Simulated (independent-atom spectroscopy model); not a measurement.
**Pr₃S₃N: photoelectron survey**

Material: Pr₃S₃N, density 5.337 g/cm³ (from a DFT-relaxed cell). Peak areas are calculated for a homogeneous solid (computed cross sections, dipole angular factors, TPP-2M paths, tabulated binding energies of the elements, no chemical shifts). The TPP-2M gap parameter is set to 0, which shortens the paths if the solid is an insulator. At this photon energy non-dipole terms are ignored and TPP-2M is extrapolated. Listed are full shells bound by more than 14 eV, with kinetic energy above 150 eV and area above 1 % of the strongest (a doublet is listed only if both partners pass the cuts on binding and kinetic energy, and then whole if its stronger partner passes 1 %); Auger lines and the 2s levels of N, O and F are left out, and shallow levels are bands in real solids.

Input settings:

```yaml
task: "xps"
elements: ["Pr", "S", "N"]
counts: [3, 3, 1]
density: 5.337   # g/cm^3
photon_energy: 2984.3   # eV
source_analyser_angle: 54.7   # deg
valence_electrons: 50
tpp_gap_parameter: 0.0   # eV
```

Conditions: photon energy 2984.3 eV, 54.7° between source and analyser.

```tsv
binding energy (eV)	assignment	relative intensity
22.3	Pr 5p	5.5
37.4	Pr 5s	2.1
115.1	Pr 4d	35.6
162.5	S 2p3/2	3.3
163.6	S 2p1/2	1.7
217.6	Pr 4p3/2	23.8
230.9	S 2s	8.3
236.3	Pr 4p1/2	12.4
304.5	Pr 4s	10.7
401.6	N 1s	2.1
928.8	Pr 3d5/2	100.0
948.3	Pr 3d3/2	70.2
1242.0	Pr 3p3/2	77.9
1337.0	Pr 3p1/2	37.9
1511.0	Pr 3s	25.9
2472.0	S 1s	38.4
```
